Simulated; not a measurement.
**From formation energies to a reaction energy: Sn2Te3Se**

Level of theory: DFT PBE, scalar-relativistic, plane waves, PAW. Settings: cutoff 420 eV, Γ-centred meshes spaced at most about 0.3 Å⁻¹, and about 0.25 Å⁻¹ or finer for metals (2π included), Gaussian smearing. No spin polarisation.

Formation energies are uncorrected and refer to the elements' standard structures at the same level. The references include grey tin.

Temperature and zero-point effects are left out. Weakly bound directions are ill-defined at this level, which has no dispersion term (SnSe Pnma). Spin–orbit coupling, which can matter for Te, is left out. The reference forms of Se and Te are held partly by dispersion forces, which this level lacks.

A trial structure of Sn2Te3Se (reached from: random cell; relaxed: space group R-3m (No. 166), a = 5.736 Å, c = 18.464 Å) has a formation energy of 0.086 eV/atom. At its composition the lowest mixture among the elements and 10 reference phases computed alike (others may be missing) consists of these:

| phase | source | ΔE_f (eV/atom) |
| --- | --- | --- |
| Te (solid) | element | 0.000 |
| SnSe (Pnma) | COD | -0.439 |
| SnTe (Fm-3m) | Materials Project | -0.288 |

Question: Write the balanced decomposition and find its energy per atom, per formula unit and per mole of formula units.

Answer: Balancing Sn, Te and Se gives Sn2Te3Se → 2 Te + SnSe + SnTe. The left side holds 6 atoms, and the products take 2/6 (Te), 2/6 (SnSe) and 2/6 (SnTe) of them. The mixture therefore lies at 2/6 × (0.000) + 2/6 × (-0.439) + 2/6 × (-0.288) = -0.242 eV/atom. The reaction energy is -0.242 − (0.086) = -0.328 eV/atom. Times 6 atoms that is -1.968 eV per Sn2Te3Se, and times 96.485 it is -190 kJ per mole of Sn2Te3Se. Decomposition is downhill, so the trial structure is unstable against this mixture.
